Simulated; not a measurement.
Is this B2P stable against decomposition?

The calculation used DFT PBE, scalar-relativistic, plane waves, PAW. All cells share a 420 eV cutoff and Γ-centred k meshes spaced at most about 0.3 Å⁻¹ (about 0.25 or finer for metals, 2π included). No spin polarisation.

The zero of energy is the elements' standard structures at the same level; no fitted shifts are applied. The references include black phosphorus.

These are static total energies at zero pressure. The reference form of P is held partly by dispersion forces, which this level lacks.

The competitors are the elements and 2 reference phases of this chemical system (from databases or known types: B6P, BP), relaxed at the same level; other known phases may be missing.

The candidate was reached from: 4-, 5-connected net, elements by coordination, changed on relaxing.

```cif
data_structure
_symmetry_space_group_name_H-M 'C2/m'
_symmetry_Int_Tables_number 12
_cell_length_a 11.2052
_cell_length_b 3.0348
_cell_length_c 3.6452
_cell_angle_alpha 90.000
_cell_angle_beta 103.201
_cell_angle_gamma 90.000
_cell_volume 120.68
loop_
_atom_site_label
_atom_site_type_symbol
_atom_site_symmetry_multiplicity
_atom_site_Wyckoff_symbol
_atom_site_fract_x
_atom_site_fract_y
_atom_site_fract_z
_atom_site_occupancy
B1 B 4 i 0.34570 0.50000 0.23019 1
B2 B 4 i 0.42165 0.00000 0.45687 1
P1 P 4 i 0.33704 0.00000 0.86394 1
```

Question: Where does it stand against these competitors?

Answer: Not stable. Its formation energy is 0.231 eV/atom. The lowest competing mixture at this composition is this:

| phase | space group | source | share of atoms | ΔE_f (eV/atom) |
| --- | --- | --- | --- | --- |
| BP | F-43m (No. 216) | Materials Project | 0.5333 | -0.429 |
| B6P | R-3m (No. 166) | Materials Project | 0.4667 | -0.297 |

The mixture lies at -0.367 eV/atom, and the candidate lies 0.60 eV/atom above it. The candidate matches no cell in the subsets of the Crystallography Open Database and the Materials Project at hand. The margin is far too high for a likely synthesis. It holds B–B chains (shortest 1.71 Å).
